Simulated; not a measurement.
# Fields on a plane of BaClF (space group P4/nmm)

```xyz
6
Lattice="4.2836 0.0000 0.0000 0.0000 4.2836 0.0000 0.0000 0.0000 7.0381" Properties=species:S:1:pos:R:3 pbc="T T T"
Ba     0.0000     2.1418     5.5898
Ba     2.1418     0.0000     1.4483
Cl     2.1418     0.0000     4.5680
Cl     0.0000     2.1418     2.4701
F      0.0000     0.0000     0.0000
F      2.1418     2.1418     0.0000
```

The slice is a (0 -1 1) plane (indices of the conventional cell) through the point (0.000, 0.500, 0.794) (fractional), spanned by u = [100] and v = [011] in vectors of this cell: u (4.28 Å) and v (8.24 Å, at 90° to u). It covers one period; positions are fractions (u, v).

Atoms on it: Ba at (0.00, 0.00). Other atoms lie within 1 Å of the plane.

The numbers are results of LDA (plane waves to 420 eV, PAW, scalar-relativistic), not measurements. k mesh 8×8×5. These are valence fields of a PAW run, semicore shells included where kept as valence: close to a nucleus they are smooth pseudo fields. BaClF was relaxed with its symmetry unable to fall.

```
|xx#@@*.    .*@@#x|
|+#@@%=      =%@@#|
|@@@@*.      .*@@@|
|@@%*:  .::.  :*%@|
|++-.  .-++-.  .-+|
|     .-+**+-.    |
|     .=*##*=.    |
|     .=*##*=.    |
|..   .-+**+-.   .|
|:.    .-==-.    .|
|::.    ....    .:|
|:.              .|
|.     .:--:.     |
|     -*%%%%*-    |
|    -#@@@@@@#-   |
|   .*@@@%%@@@*.  |
|   :%@@#xx#@@%:  |
|   :%@@xxxx@@%:  |
|   .#@@#xx#@@#.  |
|    =@@@%%@@@=   |
|..  .*@@@@@@*.  .|
|-:.  :+#%%#+:  .:|
|=-:    ....    :-|
|-:.     ..     .:|
|.     :=++=:     |
|     .=####=.    |
|=-:  .+#%%#+.  :-|
|@@#=  =#%%#=  =#@|
|@@@%- .+##+. -%@@|
|*#@@#. :==: .#@@#|
|xx#@@-  ..  -@@#x|
|xx+@@+      +@@+x|
```
Scale: ten equal steps from 0.01 (start of ' ') to 0.89 (end of '@'), in the order ' .:-=+*#%@'. Values: electron localisation function (ELF). The map has 17 points along u (one character each, u = 0 at the left) and 32 along v (v = 0 in the bottom row). Points within 0.5 Å of a nucleus are blanked (x), as the pseudised field means little there.

```
|7788999988553311000011335588999988|
|9999999977442211000011224477999999|
|9999997755332211111111223355779999|
|8877775544222222222222222244557777|
|5555443322222233333333222222334455|
|3333222222223333444433332222222233|
|1111111111223344444444332211111111|
|1111111111223344444444332211111111|
|1111111111223344444444332211111111|
|2211111111222233333333222211111111|
|1111111111112222333322221111111111|
|1111111111112233333333221111111111|
|1100001111223344555544332211110000|
|0000001122445577777777554422110000|
|0000002244667788999988776644220000|
|0000113355779999999999997755331100|
|0000113366889999999999998866331100|
|0011224466889999888899998866442211|
|1111224466889999999999998866442211|
|2222223355779999999999997755332222|
|3333333344668899999999886644333333|
|4444333333446677777777664433333344|
|4444332222334455555555443322223344|
|4444332211223344555544332211223344|
|3333222222224455666655442222222233|
|3333332222335566777766553322223333|
|5555443333445577888877554433334455|
|8877775544445577888877554444557777|
|9999997755445566666666554455779999|
|9999999977554444555544445577999999|
|7788999988553333333333335588999988|
|4477999988553322111122335588999977|
```
Scale: ten equal steps from -1.59 (start of '0') to 0.15 (end of '9'), in the order '0123456789'. Values: log₁₀ of the valence density in e/Å³. The map has 17 points along u (two characters each, u = 0 at the left) and 32 along v (v = 0 in the bottom row). The scale is logarithmic, as a density can span decades between atoms and voids.
